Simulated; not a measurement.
An input:

Input:
```yaml
crystal:
  lattice:
    - [2.9281391703, 0.0, 0.0]
    - [0.0, 2.9281391703, 0.0]
    - [0.0, 0.0, 4.0278687056]
  atoms:
    - { symbol: Hg, position: [0.0, 0.0, 0.0] }
    - { symbol: Ti, position: [0.5, 0.5, 0.5] }
kpoints:
  mp_grid: { grid: [14, 14, 10] }
  band_path:
    path:
      - [[0.0, 0.0, 0.0], [0.0, 0.5, 0.0], [0.5, 0.5, 0.0], [0.0, 0.0, 0.0], [0.0, 0.0, 0.5], [0.0, 0.5, 0.5], [0.5, 0.5, 0.5], [0.0, 0.0, 0.5]]  # Γ-X-M-Γ-Z-R-A-Z
      - [[0.0, 0.5, 0.0], [0.0, 0.5, 0.5]]  # X-R
      - [[0.5, 0.5, 0.0], [0.5, 0.5, 0.5]]  # M-A
    npoints: 12
basis: { xc_grid: 2 }
hamiltonian:
  xc: lda
  pseudopotentials: { kind: paw }
scf:
  n_extra_bands: 8
  convergence: { dr2_threshold: 0.0000000001 }
  occupations: { method: gaussian, width: 0.1 }
checkpoint: { write: metal.run }
output:
  forces: true
  stress: true
  eigenvalues: true
  cutoff_correction: 700 eV
  dos:
    e_range: [-15.0, 12.0]
    de: 0.05
    nscf_kmesh: { grid: [21, 21, 15] }
    projected: { site_lists: { cell: [Hg, Ti] } }
```

**Question.** How many symmetry operations and irreducible k-points will the run report?

**Answer.** 16 operations, 216 of 1960 k-points.

**Question.** With a cutoff of 420 eV, how many plane waves at Γ?

**Answer.** 657.

It took about 30 core-seconds (a rough figure) on shared server cores.

Space group P4/mmm (L1₀ or tetragonal B2). The workflow started from an entry of the Crystallography Open Database (COD). Whether it is the stable phase at ambient conditions was not checked. The LDA relaxation kept the symmetry of its start; of distortions, only those at the zone centre were tested. No spin polarisation was allowed. Scalar-relativistic: spin–orbit coupling is off unless named, which matters more the heavier the elements.

Potentials: the later of the program's two PAW sets.

The program is a plane-wave DFT code.
